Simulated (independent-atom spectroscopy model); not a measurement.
k-ratios are calculated against notional pure-element standards by Monte Carlo with 8000 tracks; absorption is included, secondary fluorescence is not, and H to Be give no line.

Question: At 20 keV and take-off angle 40° a compound of density 3.76 g/cm³ gives the k-ratios Al Kα 0.0946, As Lα 0.741. It holds only these elements. What is its simplest formula?

Answer: The composition follows by iterating the matrix correction: AlAs, with mass fractions Al 26.5 %, As 73.5 %. The matrix corrections, mass fraction over k-ratio, are Al 2.80, As 0.99; the escaping fractions of the generated X-rays are Al 0.27, As 0.64.

Run: 0.86 s of CPU time on 1 thread of Intel(R) Xeon(R) Processor @ 2.60GHz (shared host), peak memory 0.87 GiB. The time includes the standards where they had not yet been cached.
